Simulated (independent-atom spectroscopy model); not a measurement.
Angle-resolved photoemission from 9.2 nm LiF on Si

Model calculation of the angle-resolved photoelectron peak ratio of a uniform film on a substrate, with effective attenuation lengths from TPP-2M inelastic mean free paths (nominal band gaps) corrected for elastic scattering by the single-scattering albedo, Dirac-Hartree-Slater cross sections, magic-angle geometry in the dipole approximation. Angles are from the surface normal. Film LiF (2.61 g/cm³) on Si (2.33 g/cm³), photon energy 1486.7 eV, peaks F 1s (film) and Si 2s (substrate).

Attenuation lengths: 2.95 nm for the film peak in the film, 4.57 nm for the substrate peak in the film and 2.75 nm in the substrate.

The ratio is R = R∞·[1 − exp(−d/(L_f cos θ))]/exp(−d/(L_s cos θ)), with L_f and L_s the first two lengths and R∞ = 6.025 the ratio of the bulk signals, which holds the third.

| emission angle (°) | film/substrate ratio |
| --- | --- |
| 0 | 43.2 |
| 10 | 44.6 |
| 20 | 49.5 |
| 30 | 60.0 |
| 40 | 82.1 |
| 45 | 103 |
| 50 | 137 |
| 55 | 201 |
